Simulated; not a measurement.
## Run, LaS

Input file of the program:

```yaml
crystal:
  lattice:
    - [0.0, 2.900931, 2.900931]
    - [2.900931, 0.0, 2.900931]
    - [2.900931, 2.900931, 0.0]
  atoms:
    - { symbol: S, position: [0.5, 0.5, 0.5] }
    - { symbol: La, position: [0.0, 0.0, 0.0] }
  symmetry: { tolerance: 0.0003 }
kpoints:
  mp_grid: { grid: [10, 10, 10], shift: [0, 0, 0] }
  band_path:
    path:
      - [0.0, 0.0, 0.0]
      - [0.5, 0.0, 0.5]
      - [0.625, 0.25, 0.625]
      - [0.375, 0.375, 0.75]
      - [0.0, 0.0, 0.0]
      - [0.5, 0.5, 0.5]
      - [0.5, 0.25, 0.75]
      - [0.5, 0.0, 0.5]
    npoints: 8
magnetization:
  spin_polarized: false
scf:
  occupations: { method: fermi_dirac }
  lower_state_search: "off"
  max_iter: 200
hamiltonian:
  pseudopotentials: { kind: paw }
  xc: pbe
basis:
  ecutwfc: 420
  fft_grid_basis: typed
output:
  forces: true
  stress: true
  eigenvalues: true
  bader: true
  populations: true
  elf: true
  write_potential: true
  volumetric_format: npy
  dos:
    e_range: [-12, 8]
    de: 0.05
    projected: { site_lists: { La: [La], S: [S] } }
checkpoint:
  read: saved_state
```

The saved state is an earlier solution for the same cell, perhaps on another mesh. 

Excerpt of what it printed:

```
SCF iter   1: F=—  Δρ=3.80e-4  dr2=1.23e-5
SCF iter   2: F=—  Δρ=1.96e-4  dr2=2.67e-6
SCF iter   3: F=—  Δρ=2.61e-5  dr2=1.39e-7
SCF iter   4: F=-7156.4940 eV  Δρ=5.43e-6  dr2=8.74e-9
Free energy (F): -7156.4940 eV
Harris-Foulkes:  -7156.4940 eV  (|F-HF|=1.86e-8)
Internal energy: -7156.4566 eV  (E = F + TS)
E sigma→0 (E₀):  -7156.4753 eV
Entropy (-TS):   -0.0374 eV (-18.715 meV/atom)
Fermi energy:    12.0975 eV
--- Stress (GPa, compression-positive) ---
        3.7321       0.0000       0.0000
        0.0000       3.7321       0.0000
        0.0000       0.0000       3.7321
  P = ⅓ Tr σ = 3.7321 GPa (37.321 kbar)
--- Löwdin populations: 2 sites ---
  site symbol       q [e]
     0      S      6.1320
     1     La     10.8092
  spilling = 0.0035 (of n_electrons = 17.0000)
--- Bader charges: 2 sites ---
  site symbol  charge [e]  shift [e]
     0      S     -1.4934     0.0000
     1     La      1.4934     0.0000
```

Total energies depend on the potentials used, so only differences within one code and one set of settings carry meaning.

Origin: a known structure type with other elements, at an estimated volume, so it need not be a known compound. 

The run behind this (2 atoms in its input) took 11 s of wall time on one thread (processor not recorded). The program was a development build.
